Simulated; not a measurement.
GaN (wurtzite, P6_3mc) at seven volumes, r²SCAN in a plane-wave PAW code, shape and atoms relaxed at each. One row is withheld.

```json
[
 {"V (Å³/atom)": "10.348", "P (GPa)": "22.72", "gap on the k-mesh (eV)": "3.01"},
 {"V (Å³/atom)": "10.689", "P (GPa)": "13.91", "gap on the k-mesh (eV)": "2.78"},
 {"V (Å³/atom)": "11.030", "P (GPa)": "6.40", "gap on the k-mesh (eV)": "2.56"},
 {"V (Å³/atom)": "11.371", "P (GPa)": "0.00", "gap on the k-mesh (eV)": "2.35"},
 {"V (Å³/atom)": "11.713", "P (GPa)": "?", "gap on the k-mesh (eV)": "?"},
 {"V (Å³/atom)": "12.054", "P (GPa)": "-10.11", "gap on the k-mesh (eV)": "1.94"},
 {"V (Å³/atom)": "12.395", "P (GPa)": "-14.06", "gap on the k-mesh (eV)": "1.75"}
]
```

Task: Fit the shown pressures and predict the withheld one.

Result: P = (3/2)B₀(x^(7/2) − x^(5/2))[1 + (3/4)(B′ − 4)(x − 1)] with x = (V₀/V)^(2/3). Least squares on the six rows gives V₀ = 11.371 Å³/atom, B₀ = 196 GPa, B′ = 4.32. At V = 11.713, x = 0.9804 and P = -5.45 GPa. The run itself gave -5.46 GPa.

Task: Do the same for the gap.

Result: A parabola in y = ln(V/V₀) gives E_g = 2.35 + (-7.0)y + (0)y² eV; at y = 0.0296 that is 2.14 eV. The run gave 2.14 eV.

The r²SCAN relaxation kept the symmetry of its start. Scalar-relativistic: spin–orbit coupling is off unless named, which matters more the heavier the elements.

Potentials: the later of the program's two PAW sets.
